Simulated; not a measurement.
CsI, in the lowest of the structures calculated here: Pm-3m (No. 221), cP2, CsCl type; a = b = c = 4.667 Å, α = β = γ = 90.00°; Cs 1a (0.000, 0.000, 0.000); I 1b (0.500, 0.500, 0.500). These are PBE (plane waves to 420 eV, PAW, scalar-relativistic) values and carry that method's errors. Element references, the lowest calculated here: I (Cmce), Cs (Im-3m).

Total energies (eV/atom, σ → 0; comparable only within this code, potentials and settings):

```
phase        E (eV/atom)
-----------  -----------
CsI (Pm-3m)    -6593.377
I (Cmce)       -7512.908
Cs (Im-3m)     -5670.765
```

### Question
What is the formation energy of this Pm-3m form of CsI from the elements?

### Answer
E_f = -6593.377 − [1 × (-5670.765) + 1 × (-7512.908)] / 2 = -1.54 eV/atom (-3.1 eV per formula unit).

Static energies, no anion corrections, no zero-point energy. Values are rounded to 0.01 eV/atom. Spin-orbit coupling is missing from these energies, which matters for elements this heavy. The compounds carry no spin polarisation.
